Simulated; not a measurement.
TlF:
Space group Pbcm (No. 57); a = 5.8874 Å, b = 5.2782 Å, c = 4.9202 Å, α = 90.00°, β = 90.00°, γ = 90.00°

```
atom  site  symmetry       x       y       z
----  ----  --------  ------  ------  ------
Tl      4d       ..m  0.7342  0.0161  0.2500
F       4d       ..m  0.1401  0.0686  0.2500
```

Relaxed with LDA.

Q: Give the optical modes at the zone centre with their infrared and Raman activity from DFPT, DFT-LDA with PAW potentials.

A: Transverse frequencies, without the LO–TO term; a row sums one degenerate level.

| ω (cm⁻¹) | degeneracy | IR ((D/Å)²/amu) | Raman (Å⁴/amu) | activity |
|---|---|---|---|---|
| 41 | 1 | 0.00 | 6.3 | Raman |
| 42 | 1 | 0.50 | 0 | IR |
| 42 | 1 | 0.00 | 5.5 | Raman |
| 50 | 1 | 0.00 | 0 | silent |
| 51 | 1 | 0.00 | 2.6 | Raman |
| 62 | 1 | 0.00 | 1.1 | Raman |
| 68 | 1 | 0.00 | 5.0 | Raman |
| 75 | 1 | 0.01 | 0 | silent |
| 99 | 1 | 0.00 | 32 | Raman |
| 105 | 1 | 18.93 | 0 | IR |
| 133 | 1 | 0.00 | 0 | silent |
| 135 | 1 | 15.75 | 0 | IR |
| 139 | 1 | 0.00 | 12 | Raman |
| 149 | 1 | 0.00 | 38 | Raman |
| 168 | 1 | 0.00 | 34 | Raman |
| 180 | 1 | 0.09 | 0 | IR |
| 184 | 1 | 0.00 | 20 | Raman |
| 206 | 1 | 1.38 | 0 | IR |
| 214 | 1 | 0.00 | 1.2 | Raman |
| 218 | 1 | 24.41 | 0 | IR |
| 223 | 1 | 0.00 | 44 | Raman |

Q: How high does the top mode go among those that the LO–TO term moves?

A: 341 cm⁻¹ for q along x, 262 cm⁻¹ for q along y, 245 cm⁻¹ for q along z.

The first step of the workflow began from a Materials Project structure, measured or hypothetical; the Crystallography Open Database files this formula in space group No. 57, but the cells were not matched. Whether it is the stable phase at ambient conditions was not checked. Symmetry was held in the LDA relaxation; its stability against distortions is not shown here. A crystal of weakly bound chains computed without a dispersion correction: the cell and the soft elastic constants depend strongly on that. Spin–orbit coupling is left out wherever it is not named.

Potentials: the earlier of the program's two PAW sets. The files were generated under PBE; for other functionals the program regenerates the frozen cores, and for LDA and PBEsol the local potential too.
